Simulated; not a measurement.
Ge:
```cif
data_Ge4
_chemical_formula_sum 'Ge4'
_space_group_name_H-M_alt 'I41/amd :1'
_space_group_IT_number 141
_space_group_name_Hall 'I 4bw 2bw -1bw'
_cell_length_a 5.06984
_cell_length_b 5.06984
_cell_length_c 2.78409
_cell_angle_alpha 90.000
_cell_angle_beta 90.000
_cell_angle_gamma 90.000
loop_
_atom_site_label
_atom_site_type_symbol
_atom_site_symmetry_multiplicity
_atom_site_Wyckoff_symbol
_atom_site_fract_x
_atom_site_fract_y
_atom_site_fract_z
_atom_site_occupancy
Ge1 Ge 4 b 0.00000 0.00000 0.50000 1
```
(The calculation used a cell of 2 atoms; values per cell refer to that cell.)

Relaxed with LDA.

Problem. Decompose the optical modes at the zone centre into irreducible representations, and say which are infrared and Raman allowed.

Solution. Point group 4/mmm: Γ_opt = B1g + Eg. Infrared: none. Raman: B1g, Eg.

Problem. Assign frequencies (DFPT, DFT-LDA with PAW potentials).

Solution. B1g 75, Eg 180 cm⁻¹.

Subscripts of B labels follow the axes of the standard setting.

Space group I4_1/amd (β-Sn type). This is a known high-pressure phase of the composition, computed here at zero pressure and temperature. Symmetry was held in the LDA relaxation; whether a distortion lowers the energy is not shown. As this level gives no gap, phonon frequencies hold no LO–TO term and depend on the k-mesh and smearing (Fermi–Dirac, 0.1 eV here).

Potentials: the earlier of the program's two PAW sets. The files were generated under PBE; for other functionals the program regenerates the frozen cores, and for LDA and PBEsol the local potential too.
